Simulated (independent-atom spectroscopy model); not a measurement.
Simulated ion backscattering from a thin film (Rutherford cross sections with L'Ecuyer screening, mean atomic weights, no energy loss or resonances); ideal resolution, and atoms about as light as the ion give no peak. Conditions: 1.5 MeV ⁴He ions, scattering angle 160°.

**Question.** Which composition gives this spectrum?

```
energy (keV)  relative intensity
         860                 3.5
        1341               100.0
```

In this model the signal per atom, relative to the largest, is 0.0589 for the peak at 860, 1.00 for the peak at 1341.

A. La₅Si₃
B. LaSi₂
C. LaSi
D. La₂Si₃

**Answer.** A. Assignments: 860 Si, 1341 La. Intensity over signal per atom gives Si 3.5/0.0589 ≈ 60, La 100.0/1.00 ≈ 100, in the ratio 3 : 5.
